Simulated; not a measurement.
Data:

SnSe:
```
CELL_PARAMETERS angstrom
      1.93372    -5.32269     0.00000
      1.93372     5.32269     0.00000
      0.00000     0.00000     5.94643
ATOMIC_POSITIONS crystal
  Sn 0.15746 0.84254 0.25000
  Sn 0.84254 0.15746 0.75000
  Se 0.83632 0.16368 0.25000
  Se 0.16368 0.83632 0.75000
```

This is the LDA-relaxed structure.

Question: All from LDA (plane waves, PAW), unless another level is named. Estimate the electronic character.

Answer: metallic (no gap).

Question: Next, the formation energy from the elements (no fitted shifts)?

Answer: -284 meV/atom.

Question: Next, the density of states at the Fermi level?

Answer: 0.13 states/eV per atom (mean over ±0.08 eV).

Space group Cmcm. This is a known high-temperature phase of the composition, computed here at zero pressure and temperature. Symmetry was held in the LDA relaxation; of distortions, only those at the zone centre were tested. A crystal of weakly bound layers computed without a dispersion correction: the cell and the soft elastic constants depend strongly on that. The references are the lowest solids computed at this level, not always the standard phases. Spin–orbit coupling is left out wherever it is not named.

Potentials: the later of the program's two PAW sets.
